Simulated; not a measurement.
Input file for the program:

Input:
```yaml
crystal:
  lattice:
    - [3.2285328431, 0.0, 0.0]
    - [-1.6142664216, 2.7959914591, 0.0]
    - [0.0, 0.0, 44.0]
  periodic: [true, true, false]
  atoms:
    - { symbol: Ti, position: [0.3333333333, 0.6666666667, 0.4478442225] }
    - { symbol: C, position: [0.6666666667, 0.3333333333, 0.4711878865] }
    - { symbol: Ti, position: [0.0, 0.0, 0.5] }
    - { symbol: C, position: [0.3333333333, 0.6666666667, 0.5288121135] }
    - { symbol: Ti, position: [0.6666666667, 0.3333333333, 0.5521557775] }
    - { symbol: Te, position: [0.0, 0.0, 0.600548177] }
    - { symbol: Te, position: [0.0, 0.0, 0.399451823] }
kpoints:
  mp_grid: { grid: [24, 24, 1] }
hamiltonian:
  xc: r2scan
  dispersion: d4
  pseudopotentials: { kind: paw }
scf:
  occupations: { method: gaussian, width: 0.05 }
checkpoint: { read: metal.run }
output: { write_density: true, elf: true, volumetric_format: npy }
```

Output (shortened):

```
Pseudopotential: Ti, paw, valence charge 12
Pseudopotential: C, paw, valence charge 4
Pseudopotential: Te, paw, valence charge 16
Functional definition: r2SCAN
Crystal: 7 atoms, lattice volume = 397.186 Å³
Basis set: ecut = 500 eV, 9995 PW (Γ), exchange–correlation on 96×96×1296 points (64 copies of the dense FFT grid, shifted against one another)
Bands: 46, of which v1, the nominal top of the filled ones, is band 38 counted from 1 (37 counted from 0)
Symmetry: 12 space group operations
Space group: P-3m1 (ITA 164), of the structure as read, at distance tolerance 7.4e-5 Å
k-points: 61 of 576
Stability of the state it starts from, as read at its close in the unpolarized treatment …
iter 1 solved again at ethr=5.56e-7 eV; its pass at ethr=3.10e-3 eV (dr2=4.23e-4 eV) is discarded
SCF iter   1: F=—  HF=-22012.412602 eV  |F-HF|=—  |Δ(HF+E_count)|=         —  Δρ=1.40e-6  dr2=1.04e-8  dr2_τ=5.80e-10  ethr=5.56e-7  ⟨swp⟩=5.7  Hψ=27132  notcnv=0
preconditioner: auto → LDOS
SCF iter   2: F=—  HF=-22012.412740 eV  |F-HF|=—  |Δ(HF+E_count)|=   1.38e-4  Δρ=1.99e-6  dr2=2.35e-8  dr2_τ=1.79e-9  ethr=1.37e-11  ⟨swp⟩=15.7  Hψ=17167  notcnv=0
SCF iter   3: F=-22012.412740 eV  HF=-22012.412740 eV  |F-HF|=1.96e-10  |Δ(HF+E_count)|=   2.90e-9  Δρ=7.51e-7  dr2=2.67e-9  dr2_τ=1.46e-10  ethr=1.37e-11  ⟨swp⟩=1.3  Hψ=7706  notcnv=0
SCF 1 converged in 3 iterations: F = -22012.412740 eV  dr2 = 2.67e-9
SCF converged after 3 iterations
Stability not checked: this state was not tested for a lower state beside it, because too few of the mixer's solves of this state at the end of the SCF gave a …
Free energy (F): -22012.412740 eV
Harris-Foulkes:  -22012.412740 eV  (|F-HF|=1.96e-10)
Internal energy: -22012.407194 eV  (E = F + TS)
E sigma→0 (E₀):  -22012.409967 eV
Entropy (-TS):   -0.005546 eV (-0.792 meV/atom)
Fermi energy:    -4.299752 eV
--- Per-component energies (eV) ---
  E_band       = -2237.297081
  E_kinetic    = 1360.248631
  E_local      = -427072.557630  (includes V_loc(G=0)·N_el)
  E_nonlocal   = -550.941892
  E_hartree    = 213035.005294
  E_xc         = -609.522159
  E_vxc        = -760.160281  (∫ρ·V_xc dr)
  E_paw        = -12741.770878  (= ΣΔE_a)
  E_vpaw       = -1331.901883  (= ΣTr[D̂ρ^β])
  E_aug_tail   = 0.000211  (compensation charges beyond the density's cutoff)
  E_vtau       = 48.002869  (kinetic-family band-sum trace: ∫τ·v_τ [+ j·A + Jᵃ·Aᵃ] dr)
  E_ewald      = 204568.084144
  E_disp       = -0.712706  (pairwise vdW)
  E_core_change = -0.240208  (= ΣΔE_core)
  E_smearing   = -0.005546  (= −TS)
  E_closure    =  0.000000  (closes the sum)
  Σ components = -22012.412740   (vs F -22012.412740, Δ=0.00e0)
  [band-id]    e_kinetic+e_local+e_nonlocal+2·e_hartree+e_vxc+e_vpaw+e_augmentation_tail+e_vtau = -2237.299387   (vs E_band -2237.297081, Δ=-2.31e-3)
--- Band table (eV; the first three rows and the last of 61) ---
  k-point 0: bands = ["-63.8239", "-63.8078", "-63.7174", "-42.4017", "-42.4017", "-42.4017", "-42.4017", "-42.2800", "-42.2800", "-42.2800", "-42.2800", "-42.2793", "-42.2793", "-39.2413", "-39.0876", "-38.9136", "-38.9136", "-38.9038", "-38.9038", …
  k-point 1: bands = ["-63.8233", "-63.8074", "-63.7172", "-42.4018", "-42.4018", "-42.4006", "-42.4006", "-42.2805", "-42.2805", "-42.2801", "-42.2801", "-42.2787", "-42.2787", "-39.2395", "-39.0879", "-38.9177", "-38.9151", "-38.9092", "-38.9047", …
  k-point 2: bands = ["-63.8214", "-63.8061", "-63.7166", "-42.4019", "-42.4019", "-42.3975", "-42.3975", "-42.2819", "-42.2819", "-42.2805", "-42.2805", "-42.2770", "-42.2770", "-39.2341", "-39.0889", "-38.9305", "-38.9235", "-38.9193", "-38.9074", …
  k-point 60: bands = ["-63.7786", "-63.7786", "-63.7053", "-42.3700", "-42.3700", "-42.3673", "-42.3673", "-42.3000", "-42.3000", "-42.2992", "-42.2992", "-42.2417", "-42.2417", "-39.1414", "-39.1323", "-39.1323", "-39.0591", "-39.0591", "-39.0546", …
  the weakly bound empty levels are not read free of the cell's end (no_gap_told)
```

Cost: around 2.9 core-minutes (rough) on shared cores.

The layer was typed in or built on a layer type; whether it exists free-standing was not checked. The r²SCAN+D4 relaxation kept the symmetry of its start; its stability against distortions is not shown here. No spin polarisation was allowed. Spin–orbit coupling is left out wherever it is not named.

Potentials: the later of the program's two PAW sets.

The program is a plane-wave DFT code.
